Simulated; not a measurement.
A distorted cell of Ge (space group Ia-3):

```
Ge
1.0
   -3.43359     3.43359     3.43359
    3.43359    -3.43359     3.43359
    3.43359     3.43359    -3.43359
Ge
8
Cartesian
  1.01155   4.44514  -1.01155
 -1.01155   2.42205   1.01155
  2.42205   2.42205   2.42205
  1.01155   1.01155   1.01155
  4.44514  -1.01155   1.01155
  2.42205   1.01155  -1.01155
 -1.01155   1.01155   4.44514
  1.01155  -1.01155   2.42205
```

Level of theory: PBEsol (plane waves to 420 eV, PAW, scalar-relativistic). k mesh 10×10×10 (Γ-centred), Fermi-Dirac smearing 0.05 eV. E stands for the smeared free energy. Stress and pressure are positive under compression. Ge was relaxed with its symmetry unable to fall. This structure of Ge comes from the Materials Project and wasn't matched to a measured cell, so whether it has been observed is unchecked; the measured ambient cells at hand have space group No. 227.

Task: Give the stress tensor in GPa and the pressure.

Result: 
```
    2.1      0.0      0.0
    0.0      2.1      0.0
    0.0      0.0      2.1
```
The pressure, a third of the trace, is 2.1 GPa.

Task: It is the relaxed cell scaled evenly to V/V₀ = 0.970, atoms relaxed where free. What is its energy relative to the relaxed cell?

Result: 4 meV/atom.

(A scan under strain: stresses follow from slopes of the energy per volume, elastic moduli from its curvatures.)
